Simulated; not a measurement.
KCmTe2 in the NaFeO2-type structure: what the numbers say

Method: PBEsol, scalar-relativistic; collinear spin; PAW, 420 eV, 8×8×8 k-mesh, Gaussian smearing of 0.05 eV. The datasets are the program's generated set soft_2.

The start was a prototype's sites filled with these elements, not a measured cell.

The relaxed structure (symmetry read at 0.01 Å). It takes space group R-3m (No. 166, trigonal). Conventional cell: a = 4.486 Å, b = 4.486 Å, c = 24.304 Å, α = 90.00°, β = 90.00°, γ = 120.00°. K (site symmetry -3m) has 6 Te at 3.48 Å as nearest neighbours. Around Cm (site symmetry -3m) lie 6 Te at 3.11 Å. Around Te (site symmetry 3m) lie 3 Cm at 3.11 Å and 3 K at 3.48 Å. (Shells end 15 % past the nearest neighbour.)

**Question.** Should it be a metal or an insulator?

**Answer.** Formal charges K⁺, Cm³⁺, Te²⁻ leave Cm³⁺ with an open 5f⁷ shell. A part-filled shell gives a gap only if something splits it: here on each such atom exchange fills one spin channel and leaves the other empty, so the half-filled shell acts almost as a closed one, and the gap is 0.72 eV.

**Question.** What kind of gap is it?

**Answer.** It is indirect: 0.72 eV, against 0.81 eV for the smallest direct gap. Within 0.6 eV of the edges the projected states are 83 % Te 5p at the top of the valence band and 92 % Cm 5f at the bottom of the conduction band. Without a U the empty f levels lie too low, so this edge is partly the functional's doing; with a U it could pass to the Cm d band and the gap widen.

**Question.** What moment should the f shell carry?

**Answer.** Hund's first rule gives Cm³⁺ with 7 f electrons 7 unpaired spins, a spin moment of 7 μB; the run has 6.74 μB on Cm (atomic spheres) and 7.21 f electrons on orthogonalised orbitals. The moment is close to the ion's, so in this run the shell is localised and nearly fully polarised.

**Question.** What fixes the bond lengths?

**Answer.** Shannon's ionic radii give a check on the bond lengths: K⁺ with 6 neighbours 1.38 Å + Te²⁻ 2.21 Å = 3.59 Å against a computed mean of 3.48 Å; Cm³⁺ with 6 neighbours 0.97 Å + Te²⁻ 2.21 Å = 3.18 Å against a computed mean of 3.11 Å. Sums and bonds agree within 3 %, so ion sizes set the bond lengths.

All results together:

- Volume: 35.30 Å³/atom
- Band gap: 0.72 eV
- Smallest direct gap: 0.81 eV (over both spins)
- Magnetic state: ferromagnetic (the only order tried)
- Site spin moments: Cm 6.74 μB
- Spin moment of the cell: 7.00 μB
- f electrons (orthogonalised atomic orbitals): Cm 7.21

Semilocal functionals without a U place occupied f levels too high and empty ones too low, so gaps that touch them come out too small. Spin–orbit coupling, which matters for such heavy elements, is left out. The run wasn't fully tested for a lower electronic state. Site moments are of spin, integrated over atomic spheres. Only parallel moments were tried, so the real magnetic order may be another.

The run behind this (4 atoms in its input, 2 SCF iterations) took 37 s (wall time) on 4 threads (processor not recorded). The program was a development build.
